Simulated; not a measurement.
Al₄C₃ in space group R-3m (No. 166; Al on 6c, Al on 6c, C on 6c, C on 3a) is relaxed with the unnamed program at the r²SCAN level (PAW). What lattice parameters of the conventional cell result?

a = 3.337 Å, c = 24.948 Å.

Give the free coordinates with the occupied sites.

In one choice of origin and axes:

| atom | site | symmetry | x | y | z |
|---|---|---|---|---|---|
| Al | 6c | 3m | 0.0000 | 0.0000 | 0.1301 |
| Al | 6c | 3m | 0.0000 | 0.0000 | 0.2935 |
| C | 6c | 3m | 0.0000 | 0.0000 | 0.2167 |
| C | 3a | -3m | 0.0000 | 0.0000 | 0.0000 |

Is it a metal or does it have a gap at this level?

A gap of 1.71 eV, indirect.

The workflow started from a Materials Project entry (that database holds measured and hypothetical structures alike); the Crystallography Open Database files this formula in space group No. 166, but the cells were not matched. Whether it is the stable phase at ambient conditions was not checked. The cell was relaxed with r²SCAN under the symmetry of its start; whether a distortion lowers the energy is not shown.

Potentials: the later of the program's two PAW sets.
